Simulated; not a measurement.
**PaRu₂ in the MoSi2-type structure**

Computed with an electronic-structure code (plane waves, PAW, 420 eV cutoff): LDA, scalar-relativistic, collinear spin, Γ-centred 12×12×12 mesh, 0.05 eV Gaussian smearing. The datasets are the program's generated set soft_2.

```
Pa Ru
1.0
    -1.81976    1.81976    3.90033
     1.81976   -1.81976    3.90033
     1.81976    1.81976   -3.90033
Pa Ru
1 2
Direct
  0.00000 0.00000 0.00000
  0.30825 0.30825 0.00000
  0.69175 0.69175 0.00000
```

The cell came from substitution into a structure type; no database entry of this phase was matched, which doesn't show that none exists.

Magnetic state: non-magnetic, site spin moments none.

Cell and atoms are those of this level's equilibrium.

The cell has space group I4/mmm (read at 0.01 Å). In it the stress is -0.05, -0.05, -0.15, 0.00, 0.00, 0.00 GPa, so the shape isn't fully relaxed, and the largest force component 0.002 eV/Å. Each change below starts from this cell, without further relaxation. Stress is in GPa, positive in compression, in the order xx, yy, zz, yz, xz, xy; energies are counted from the cell above and are free energies with the smearing's entropy, which match forces and stress in a metal.

What happens when atom 3 (Ru) is moved by 0.02 Å along x?

The energy changes by 1.8 meV per cell, and the force on it along the shift is -0.180 eV/Å (−F/u = 8.99 eV/Å²). Stress: -0.03, -0.02, -0.15, 0.00, 0.47, 0.00.
```
atom  Fx (eV/Å)     Fy      Fz
 Pa1      0.035  0.000   0.000
 Ru2      0.145  0.000   0.005
 Ru3     -0.180  0.000  -0.005
```
In a harmonic crystal the energy would rise by −½F·u = ½ × 8.99 × 0.02² eV = 1.8 meV, which matches.

What stress follows from an engineering strain of -1 % in xx, atoms carried along?

2.37, 1.46, 1.54, 0.00, 0.00, 0.00 GPa; the energy changes by 3.7 meV per cell.
```tsv
atom	Fx (eV/Å)	Fy	Fz
Pa1	0.000	0.000	0.000
Ru2	0.000	0.000	0.079
Ru3	0.000	0.000	-0.079
```
The change of the stress over the strain gives a clamped-atom stiffness of about 243 GPa for this component, a secant value that lies under the elastic constant in tension and over it in compression, by several per cent for each per cent of strain.
In a harmonic crystal the energy would rise by V(½Cε² − σ₀ε), with σ₀ the stress of the unstrained cell, = 3.7 meV, which matches.

For elements this heavy, spin–orbit coupling would shift levels and gaps; it isn't included here. The starting moments died out; a magnetic state reached from other starts isn't excluded.

Time and hardware: 3 timed runs behind this (inputs of 3 atoms) took 9.2 to 17 s of wall time each, on 4 threads (processor not recorded). The program was a development build.
